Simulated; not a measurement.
Relaxed bulk Li3Pb, space group Fm-3m (No. 225):

```
Li Pb
1.0
     0.00000    3.35083    3.35083
     3.35083    0.00000    3.35083
     3.35083    3.35083    0.00000
Li Pb
3 1
Direct
  0.50000 0.50000 0.50000
  0.25000 0.25000 0.25000
  0.75000 0.75000 0.75000
  0.00000 0.00000 0.00000
```

Miller indices refer to the conventional cell of Fm-3m (No. 225), a = 6.702 Å, b = 6.702 Å, c = 6.702 Å, α = 90.00°, β = 90.00°, γ = 90.00°.

The (100) slab of 7 planes, 10.1 Å thick with 15 Å of vacuum as cut; outer planes Li (top) and Li (bottom).

Computed with DFT PBE, scalar-relativistic, plane waves, PAW. Cutoff 420 eV; k points 7×7×1 on the computed 14-atom cell (Γ-centred); Gaussian smearing, width 0.10 eV; no spin polarisation. A dipole correction removes the field between periodic images along c.

The slab isn't stoichiometric (Li11Pb3), so its surface energy depends on the chemical potentials; it is given with the excess atoms taken from the elements' standard states.

With the atoms at the bulk's places:

```yaml
Surface_energy_in_the_limit_rich_in_the_excess_atoms'_elements: 0.40 J/m²
Work_function: 2.80 eV
```

**Question.** What changes when all atoms relax?

**Answer.** The energy falls by 0.066 J/m² a face, and the largest move is 0.22 Å.

* Surface energy in the limit rich in the excess atoms' elements: 0.33 J/m²
* Work function: 2.91 eV

```json
{"plane (bottom to top)": "1", "atoms": "Li2", "spacing to next, bulk (Å)": "1.675", "relaxed (Å)": "1.680", "change (%)": "+0.3", "rumpling (Å)": "0.000"}
{"plane (bottom to top)": "2", "atoms": "LiPb", "spacing to next, bulk (Å)": "1.675", "relaxed (Å)": "1.648", "change (%)": "-1.6", "rumpling (Å)": "0.384"}
{"plane (bottom to top)": "3", "atoms": "Li2", "spacing to next, bulk (Å)": "1.675", "relaxed (Å)": "1.679", "change (%)": "+0.2", "rumpling (Å)": "0.000"}
{"plane (bottom to top)": "4", "atoms": "LiPb", "spacing to next, bulk (Å)": "1.675", "relaxed (Å)": "1.679", "change (%)": "+0.2", "rumpling (Å)": "0.000"}
{"plane (bottom to top)": "5", "atoms": "Li2", "spacing to next, bulk (Å)": "1.675", "relaxed (Å)": "1.648", "change (%)": "-1.6", "rumpling (Å)": "0.000"}
{"plane (bottom to top)": "6", "atoms": "LiPb", "spacing to next, bulk (Å)": "1.675", "relaxed (Å)": "1.680", "change (%)": "+0.3", "rumpling (Å)": "0.384"}
{"plane (bottom to top)": "7", "atoms": "Li2", "spacing to next, bulk (Å)": "", "relaxed (Å)": "", "change (%)": "", "rumpling (Å)": "0.000"}
```

Slabs this thin can still miss converged surface energies by a few hundredths of a J/m² and work functions by about a tenth of an eV. Other terminations of this plane can be more stable.

Spin-orbit coupling is left out, which matters for the bands of heavy elements.

Wall times, where recorded: PBE cell relaxation (4 atoms), 9.3 s; PBE single point (2 runs, 4 to 14 atoms), 5 to 21 s each; PBE relaxation (14 atoms), 77 s. They ran on 2 threads of Arm Neoverse V1. Launch command: `dft run input.yaml --threads 2 --pin off --max-ram 5632MiB --backend cpu --events-out ev --progress --plain --runs-dir out`. The times give a sense of scale, and aren't a controlled comparison. The hosts were shared with other jobs. The program was a development build.
